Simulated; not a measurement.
## Ti3Se4: start and end of a relaxation

The cell of Ti3Se4 is invented: random cell by space group and Wyckoff sites (F-43m, No. 216). Lengths were set from tabulated atomic sizes, so they are only a guess.

POSCAR.start

```
Ti Se
1.0
     0.00000    4.27803    4.27803
     4.27803    0.00000    4.27803
     4.27803    4.27803    0.00000
Ti Se
3 4
Direct
  0.50000 0.50000 0.50000
  0.75000 0.75000 0.75000
  0.00000 0.00000 0.00000
  0.86994 0.86994 0.86994
  0.86994 0.86994 0.39018
  0.86994 0.39018 0.86994
  0.39018 0.86994 0.86994
```

These are results of an electronic-structure code, DFT PBE, scalar-relativistic, plane waves, PAW, not measurements. Cutoff 420 eV, Gaussian smearing, Γ-centred meshes. Cell and atoms relax first on a coarse mesh and then on a finer one. In between, the cell is made exact in the group found at 0.06 Å. In metals the finer mesh still leaves noise of several meV/atom or more. The steps can't lower the symmetry of their start. Collinear spin, starting moments Ti 1.0 (×3) μB.

POSCAR.end

```
Ti Se
1.0
     0.00000    5.46744    5.46744
     5.46744    0.00000    5.46744
     5.46744    5.46744    0.00000
Ti Se
3 4
Direct
  0.50000 0.50000 0.50000
  0.75000 0.75000 0.75000
  0.00000 0.00000 0.00000
  0.37514 0.87495 0.87495
  0.87495 0.37514 0.87495
  0.87495 0.87495 0.37514
  0.87495 0.87495 0.87495
```

The symmetry stays F-43m (No. 216). The volume per atom grows by 108.7 %, from 22.4 to 46.7 Å³. The shortest distance goes from 1.78 Å (Ti–Se) to 2.37 Å (Ti–Se). The energy falls by about 4.1 eV/atom (the start's value is from the coarse mesh). The end is written in a standard setting, so origin, axes and order of atoms can differ from the start's.

```json
{"Volume per atom": "46.70 Å³", "Density": "2.33 g/cm³", "Energy over the elements": "−0.06 eV/atom", "Gap on the 6×6×6 mesh of the 7-atom cell": "0 eV (a metal)", "Net moment per atom": "0.57 μB", "Moment by site": "Ti 2.9, 0.3, 0.4 μB"}
```

Energies over the elements count from the elements' standard structures at the same level, with no fitted energy shifts.

The last run used collinear spin and Gaussian smearing of 0.10 eV. The reference form of Se is held partly by dispersion forces, which this level lacks. The magnetic state reached may not be the lowest. Symmetry constrained the relaxation, so the result can be a saddle point. In all, the 3 runs took 3.6 min on 1 thread of AMD EPYC 9R45 96-Core Processor (Zen 5) (shared host). Another cell of Ti3Se4 relaxed alike but without spin, in I-43m, lies 0.78 eV/atom lower, so this cell isn't the stable form at this level. Site moments count only spheres around the atoms; the net moment includes the space between them.
